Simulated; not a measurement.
Here is an unrelaxed guess for Tm2C.

```
CELL_PARAMETERS angstrom
0.00000 3.20515 3.20515
3.20515 0.00000 3.20515
3.20515 3.20515 0.00000
ATOMIC_POSITIONS crystal
Tm 0.25000 0.25000 0.25000
Tm 0.75000 0.75000 0.75000
C 0.00000 0.00000 0.00000
```

All numbers below come from DFT PBE, scalar-relativistic, plane waves, PAW, and for the lanthanide a 4f-in-core norm-conserving potential. Cutoff 690 eV; k points 6×6×6 on the computed 3-atom cell (Γ-centred); Gaussian smearing, width 0.10 eV; no spin polarisation.

Energies over the elements count from the elements' standard structures at the same level, with no fitted energy shifts.

Question: What does a single point on this coarse mesh give?

Answer: The pressure is -12.6 GPa (it wants to contract), the largest force is 0.00 eV/Å (symmetry fixes the atoms), and the energy is +0.29 eV/atom against the elements. The shortest distance is 2.78 Å.

Question: Is it a good guess?

Answer: A fair one: relaxing gains about 0.19 eV/atom (the start's value is from the coarse mesh, so the gain is rough) in 11 ionic steps and ends at +0.09 eV/atom on the finer mesh. The symmetry stays Fm-3m (No. 225). The end has the anti-fluorite type. The volume per atom shrinks by 17.8 %, from 22.0 to 18.0 Å³. The shortest distance goes from 2.78 Å (Tm–C) to 2.60 Å (Tm–C). Conventional cell: a = 6.004 Å. Around Tm lie 4 C at 2.60 Å and 6 Tm at 3.00 Å; C is surrounded by 8 Tm at 2.60 Å.

The last run used a 14×14×14 mesh for its 3-atom cell and Gaussian smearing of 0.10 eV. The reference form of C is held partly by dispersion forces, which this level lacks. The relaxation can't lower the symmetry of the start, and the grade says only how near the guess is to its own end. A structure relaxed within its symmetry needn't be a true minimum. Another cell of Tm2C relaxed alike, in P-3m1, lies 0.42 eV/atom lower, so this cell isn't the stable form at this level.

The lanthanide is trivalent by construction, without f bands, f moments or other valences. The reference runs of the other elements, and any phases without the lanthanide, used 420 eV, which shifts energies against them by under 10 meV/atom. The lanthanide's reference is the lowest of its hcp, dhcp and fcc cells.

Wall times with 3 atoms in the input, where recorded: PBE single point, 4.9 s; PBE cell relaxation (3 runs), 29 s to 6.2 min each. They ran on one thread of Intel Xeon at 2.5 GHz (Skylake/Cascade Lake). Launch command: `dft run input.yaml --threads 1 --pin off --max-ram 2560MiB --backend cpu --events-out ev --progress --plain --runs-dir out`. The times give a sense of scale, and aren't a controlled comparison. The hosts were shared with other jobs. The program was a development build.
